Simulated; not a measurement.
# Energy ranking of NaGaB structures

These are results of DFT PBE, scalar-relativistic, plane waves, PAW, not measurements. All cells share a 420 eV cutoff and Γ-centred k meshes spaced at most about 0.3 Å⁻¹ (about 0.25 or finer for metals, 2π included). No spin polarisation.

Energies over the elements count from the elements' standard structures at the same level, with no fitted energy shifts.

These are static total energies at zero pressure. The comparison covers the computed candidates alone.

Invented guesses were relaxed alike, and ends that match in structure were merged. ΔE counts from the first row. Coordination counts B atoms around Ga and Na (those within 1.25 times the shortest such distance or 1.15 times the sum of covalent radii, 1.27 where that leaves under three; a plus sign parts nearer from farther groups; the shortest distance is added where it exceeds 1.18 times the sum of covalent radii). The ends were matched against large subsets of the Crystallography Open Database and the Materials Project, so a missing match doesn't prove that a structure is unreported.

| # | reached from | type and space group | atoms | Å³/atom | coordination | ΔE (meV/atom) | gap on mesh (eV) | in databases |
| --- | --- | --- | --- | --- | --- | --- | --- | --- |
| 1 | DyAgPb type (P6_3mc) | P6_3mc (No. 186) | 6 | 19.4 | Na 3+3 from 3.0 Å, Ga 3 | 0 | 0.00 | no match |
| 2 | random cell | P-6m2 (No. 187) | 3 | 21.1 | Na 6 from 3.5 Å, Ga 3 | 145 | 0.00 | no match |
| 3 | HfGeS type (P4/nmm) | P4/nmm (No. 129) | 6 | 19.7 | Na 1, Ga 8+16 from 5.3 Å | 586 | 0.00 | no match |
| 4 | random cell | P-6m2 (No. 187) | 3 | 16.5 | Na 6 from 3.0 Å, Ga 6 from 3.0 Å | 692 | 0.00 | no match |

The lowest: Space group P6_3mc (No. 186), hexagonal, a = 3.646 Å, c = 10.117 Å. Na has 4 Ga at 2.89–3.02 Å, 3 B at 2.99 Å, 3 B at 3.61 Å and 6 Na at 3.65 Å; Ga has 3 B at 2.11 Å and 4 Na at 2.89–3.02 Å; around B lie 3 Ga at 2.11 Å, 3 Na at 2.99 Å and 3 Na at 3.61 Å. Its energy over the elements is +0.44 eV/atom. The separate elements lie lower, so it is unstable against them. An observed structure of this formula, if there is one, may be missing.

```
CELL_PARAMETERS angstrom
3.64619 0.00000 0.00000
-1.82309 3.15769 0.00000
0.00000 0.00000 10.11679
ATOMIC_POSITIONS crystal
Na 0.66667 0.33333 0.32500
Na 0.33333 0.66667 0.82500
Ga 0.66667 0.33333 0.61113
Ga 0.33333 0.66667 0.11113
B 0.00000 0.00000 0.61537
B 0.00000 0.00000 0.11537
```

The second: Space group P-6m2 (No. 187), hexagonal, a = 3.626 Å, c = 5.552 Å. Na is surrounded by 2 Ga at 2.78 Å, 6 B at 3.48 Å and 6 Na at 3.63 Å; around Ga lie 3 B at 2.09 Å and 2 Na at 2.78 Å; B is surrounded by 3 Ga at 2.09 Å and 6 Na at 3.48 Å. Counting B atoms around Ga and Na, the first has Na 3+3 from 3.0 Å, Ga 3 and the second has Na 6 from 3.5 Å, Ga 3. Cells relaxed within their symmetry can be saddle points. Some types were kept out of the candidates beforehand, so the set may lack a known form.
